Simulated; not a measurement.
AlSn₂Sb:
Space group R3m, hexagonal axes (No. 160); a = b = 4.5348 Å, c = 22.0257 Å, α = β = 90.00°, γ = 120.00°

```tsv
atom	site	symmetry	x	y	z
Al	3a	3m	0.0000	0.0000	0.9917
Sb	3a	3m	0.0000	0.0000	0.1162
Sn	3a	3m	0.0000	0.0000	0.5065
Sn	3a	3m	0.0000	0.0000	0.6357
```
(The calculation used a cell of 4 atoms; values per cell refer to that cell.)

Relaxed at zero pressure with DFT-r²SCAN with PAW potentials.

Q: The volume is lowered by 9 % and shape and atoms relax at that volume. What pressure results, and how do the axes share the change?

A: 5.1 GPa; a -2.8 %, b -2.8 %, c -3.7 %; the energy rises by 43 meV/atom.

Q: Give the new structure.

A: 
Space group R3m, hexagonal axes (No. 160); a = b = 4.4075 Å, c = 21.2180 Å, α = β = 90.00°, γ = 120.00°

```csv
atom,site,symmetry,x,y,z
Al,3a,3m,0.0000,0.0000,0.9903
Sb,3a,3m,0.0000,0.0000,0.1156
Sn,3a,3m,0.0000,0.0000,0.5070
Sn,3a,3m,0.0000,0.0000,0.6372
```

The phase is kept; no other phase was compared at this pressure.

The start of the workflow was typed in or built on a structure type; neither database checked (COD, Materials Project) lists it. Its standing as an ambient phase is unchecked. The r²SCAN relaxation kept the symmetry of its start; its stability against distortions is not shown here. The volume moved by 33 % from the start of the relaxation. Scalar-relativistic: spin–orbit coupling is off unless named, which matters more the heavier the elements.

Potentials: the earlier of the program's two PAW sets. The files were generated under PBE; for other functionals the program regenerates the frozen cores, and for LDA and PBEsol the local potential too.
